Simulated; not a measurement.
Monolayer BN (biphenylene network-type, Pmma in the vacuum cell, 12 atoms) under equal strain ε along x and y, atoms relaxed, r²SCAN+D4 (plane waves, PAW). Strained cells keep size and symmetry, so buckling is not allowed; words on stability below refer to the unstrained layer.

```csv
ε (%),tension xx (N/m),gap on the k-mesh (eV)
-4,-13.62,3.98
-2,-6.21,3.91
0,0.00,3.84
2,?,?
4,9.44,3.70
```

**Question.** Fit the shown tensions and predict the withheld one.

**Answer.** A parabola gives σ = 0.03 + 288.0ε + (-1324)ε² N/m, whose slope estimates C11 + C12. At ε = 0.02 that is 5.26 N/m. The run itself gave 5.18 N/m.

**Question.** Do the same for the gap, with a straight line.

**Answer.** E_g = 3.84 + (-3.50)ε eV gives 3.77 eV. The run gave 3.77 eV.

The layer was typed in or built on a layer type; whether it exists free-standing was not checked. It is flat by the symmetry kept. The r²SCAN+D4 relaxation kept the symmetry of its start; its stability against distortions is not shown here.

Potentials: the later of the program's two PAW sets.
